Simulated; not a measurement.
AlNi (CsCl type), relaxed and computed with several functionals (plane waves, PAW). Much of their spread follows the volume that each gives.

| functional | V (Å³/atom) | B₀ by P(V) fit (GPa) |
|---|---|---|
| LDA | 11.36 | ? |
| PBEsol | 11.72 | 173 |
| PBE | 12.10 | 159 |
| r²SCAN | 11.74 | 177 |

Fit a straight line to ln B₀ against ln V and predict the withheld value.

Least squares on the 3 shown rows: ln B₀ = -3.05 × ln V + (12.674), with a scatter of 1.2 %. For LDA this gives 193. The run itself gave 186, a miss of 3.8 % of that, more than the scatter. But LDA's volume lies outside the fitted range, and three points fix a slope only loosely, so this miss alone doesn't show that LDA departs from the trend.

All cells were relaxed under the symmetry of their starts (and spin orders); stability against distortions was not tested throughout. Rows with no word on spin ran without spin polarisation.

Potentials: the earlier of the program's two PAW sets. The files were generated under PBE; for other functionals the program regenerates the frozen cores, and for LDA and PBEsol the local potential too.

The program is a plane-wave DFT code.
